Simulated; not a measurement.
Na$_{2}$PdC$_{2}$ in space group P-3m1 (No. 164; Na on 2d, Pd on 1a, C on 2c) at seven volumes, DFT-PBE with PAW potentials, shape and atoms relaxed at each. One row is withheld.

```
V (Å³/atom)  P (GPa)
-----------  -------
16.909          3.67
17.466          2.23
18.024          1.02
18.581          0.00
19.138         -0.86
19.696             ?
20.253         -2.21
```

Fit the shown pressures and predict the withheld one.

P = (3/2)B₀(x^(7/2) − x^(5/2))[1 + (3/4)(B′ − 4)(x − 1)] with x = (V₀/V)^(2/3). Least squares on the six rows gives V₀ = 18.581 Å³/atom, B₀ = 31.3 GPa, B′ = 4.62. At V = 19.696, x = 0.9619 and P = -1.59 GPa. The run itself gave -1.58 GPa.

The workflow started from a Materials Project entry (that database holds measured and hypothetical structures alike); the Crystallography Open Database copy checked does not list it. Whether it is the stable phase at ambient conditions was not checked. Symmetry was held in the PBE relaxation; its stability against distortions is not shown here. No spin polarisation was allowed.

Potentials: the later of the program's two PAW sets.
